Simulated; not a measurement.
In HSE06 (plane waves, PAW), BN in the trigonal phase (R3m; B on 3a, N on 3a) relaxes to a = 2.495 Å, c = 11.936 Å. B has 3 nearest neighbours from 1.44 Å (trigonal planar); N has 3 nearest neighbours from 1.44 Å (trigonal planar).

The Kohn–Sham gap is 5.57 eV (indirect).

Bader charges are B +2.29, N -2.29 e.

The cell is a constructed one: a structure type filled with these elements; the Crystallography Open Database copy checked does not list it. It is not the phase usual at ambient conditions (space group No. 186, 194, 216). Symmetry was held in the HSE06 relaxation; whether a distortion lowers the energy is not shown. The volume moved by 95 % from the start of the relaxation. The hybrid was solved on a coarse mesh, the path and, where they were found, the r²SCAN edge points; its band edges are the extreme levels among these.

Potentials: the later of the program's two PAW sets.
